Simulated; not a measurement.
The start is a generated trial cell of AlFe in the AFLOW prototype AB_oP8_62_c_c (B29, as in SnS). The structure is fully relaxed (lattice and positions, P = 0) with PBEsol (plane waves to 420 eV, PAW, scalar-relativistic). The first steps use a coarse 4×10×10 k-mesh.

Starting cell:
```yaml
crystal:
  lattice:
    - [8.74269, 0.00000, 0.00000]
    - [0.00000, 3.11390, 0.00000]
    - [0.00000, 0.00000, 3.38525]
  atoms:
    - { symbol: Al, position: [0.61937, 0.25000, 0.38060] }
    - { symbol: Al, position: [0.11937, 0.25000, 0.11940] }
    - { symbol: Al, position: [0.38063, 0.75000, 0.61940] }
    - { symbol: Al, position: [0.88063, 0.75000, 0.88060] }
    - { symbol: Fe, position: [0.35070, 0.25000, 0.02010] }
    - { symbol: Fe, position: [0.85070, 0.25000, 0.47990] }
    - { symbol: Fe, position: [0.64930, 0.75000, 0.97990] }
    - { symbol: Fe, position: [0.14930, 0.75000, 0.52010] }
```
Spin-polarised start, with parallel moments on Fe.

Task: What pressure does the first self-consistent step give?

Result: +37.1 GPa (positive: the cell is compressed).

Task: Does the structure survive the relaxation? Give the final space group.

Result: The space group goes from Pnma (No. 62) to Cmcm (No. 63), with 4 atoms in the primitive magnetic cell.

Task: How does the volume change?

Result: +7.3 %, from 11.52 to 12.36 Å³/atom.

Task: How do the shortest distances between atoms change?

Result: The closest pairs of elements (up to four, under 3.6 Å), start → end: Al–Fe 2.05 → 2.38 Å; Al–Al 2.73 → 2.63 Å; Fe–Fe 2.90 → 2.63 Å.

Task: What band gap does the relaxed structure have at this level?

Result: Zero (metallic).

Task: What magnetic moments remain?

Result: Net 0.77 μB/atom, ferromagnetic.

Task: Write out the relaxed structure.

Result: 
```cif
data_Al4Fe4
_chemical_formula_sum 'Al4 Fe4'
_space_group_name_H-M_alt 'Cmcm'
_space_group_IT_number 63
_space_group_name_Hall '-C 2c 2'
_cell_length_a 2.62951
_cell_length_b 9.11214
_cell_length_c 4.12555
_cell_angle_alpha 90.000
_cell_angle_beta 90.000
_cell_angle_gamma 90.000
loop_
_space_group_symop_operation_xyz
  'x, y, z'
  '-x, -y, -z'
  '-x, -y, z+1/2'
  'x, y, -z+1/2'
  'x, -y, -z'
  '-x, y, z'
  '-x, y, -z+1/2'
  'x, -y, z+1/2'
  'x+1/2, y+1/2, z'
  '-x+1/2, -y+1/2, -z'
  '-x+1/2, -y+1/2, z+1/2'
  'x+1/2, y+1/2, -z+1/2'
  'x+1/2, -y+1/2, -z'
  '-x+1/2, y+1/2, z'
  '-x+1/2, y+1/2, -z+1/2'
  'x+1/2, -y+1/2, z+1/2'
loop_
_atom_site_label
_atom_site_type_symbol
_atom_site_symmetry_multiplicity
_atom_site_Wyckoff_symbol
_atom_site_fract_x
_atom_site_fract_y
_atom_site_fract_z
_atom_site_occupancy
Al1 Al 4 c 0.00000 0.08985 0.75000 1
Fe1 Fe 4 c 0.00000 0.64895 0.25000 1
```
(The calculation used a cell of 4 atoms; values per cell refer to that cell.)

Final values are on a 17×17×11 k-mesh of the relaxed cell. Spin state reached: ferromagnetic (net 0.77 μB/atom), from parallel starting moments; other spin orders were not run from this start.

The run could not lose the symmetry of its start, so the end can be a saddle point.

The relaxed structure here is a generated cell of AlFe: the first start was made by placing the elements on the sites of a structure type, and the end was not matched to a known phase here, so it may be hypothetical. Known forms of AlFe include space group No. 221.
